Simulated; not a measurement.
Quadrupolar parameters in LiTiRhO4

The cell is a Materials Project structure (computed, not necessarily an observed phase), atoms as given.

```cif
data_LiTiRhO4
_symmetry_space_group_name_H-M 'Imma'
_symmetry_Int_Tables_number 74
_cell_length_a 5.9604
_cell_length_b 6.1680
_cell_length_c 8.3373
_cell_angle_alpha 90.000
_cell_angle_beta 90.000
_cell_angle_gamma 90.000
loop_
_atom_site_label
_atom_site_type_symbol
_atom_site_symmetry_multiplicity
_atom_site_Wyckoff_symbol
_atom_site_fract_x
_atom_site_fract_y
_atom_site_fract_z
Li Li 4 e 0.0000 0.2500 0.3711
Ti Ti 4 d 0.2500 0.2500 0.7500
Rh Rh 4 a 0.0000 0.0000 0.0000
O7 O 8 h 0.0000 0.5334 0.2487
O9 O 8 i 0.2320 0.7500 0.0130
```

One atom of each set is listed; the run and its k-mesh use a cell of 14 atoms with edges of 5.98, 5.98, 5.98 Å.

Level of theory: DFT, PBE, plane waves and PAW, scalar-relativistic, 420 eV cutoff, Γ-centred 5×5×5 k-points, Fermi–Dirac smearing 0.02 eV.

Conventions: |V_zz| ≥ |V_yy| ≥ |V_xx|, η = (V_xx − V_yy)/V_zz, C_Q = eQV_zz/h.

⁷Li: I = 3/2, Q = -40.10 mb; ⁴⁹Ti: I = 7/2, Q = 247.0 mb; 17O: I = 5/2, Q = -25.58 mb. Q values from Pyykkö, Mol. Phys. 116, 1328 (2018).

**Question.** Give the quadrupolar parameters of the distinct sites.

**Answer.** 

| site | atoms | first shell | V_xx, V_yy, V_zz (10²¹ V/m²) | η | C_Q (MHz) |
| --- | --- | --- | --- | --- | --- |
| Li | 2 | 4 O at 1.99–2.02 Å | -0.005, -0.037, 0.042 | 0.76 | -0.041 |
| Ti | 2 | 6 O at 1.98–2.00 Å | -0.17, -1.58, 1.75 | 0.81 | 10.5 |
| Rh | 2 | 6 O at 2.07–2.08 Å | 0.69, 3.31, -4.00 | 0.66 | – |
| O7 | 4 | 2 Ti at 2.00 Å, 1 Li at 2.02 Å, 1 Rh at 2.08 Å | -3.11, -3.17, 6.28 | 0.01 | -3.89 |
| O9 | 4 | 1 Ti at 1.98 Å, 1 Li at 1.99 Å, 2 Rh at 2.07 Å | 2.53, 5.45, -7.97 | 0.37 | 4.93 |

Rh has no stable isotope with a ground-state quadrupole moment in the table, so no C_Q is given.

The largest force is 0.3 eV/Å, so the atoms aren't at the calculated equilibrium and relaxing them would move these values. Without spin–orbit coupling (the program notes it for Rh) the gradients can shift by some per cent, and by up to a factor of two, as the program warns. With these PAW files V_zz is typically within 2 to 3 % of all-electron values, but misses above 10 % occur on Rh.

Hardware: 1 thread of Arm Neoverse V1 (aarch64; 8 cores open to the job, memory cap 2.5 GiB, no GPU), a shared host with a load of 0.5 a core. Wall time 29 s, CPU time 29 s, peak memory 0.6 GiB.
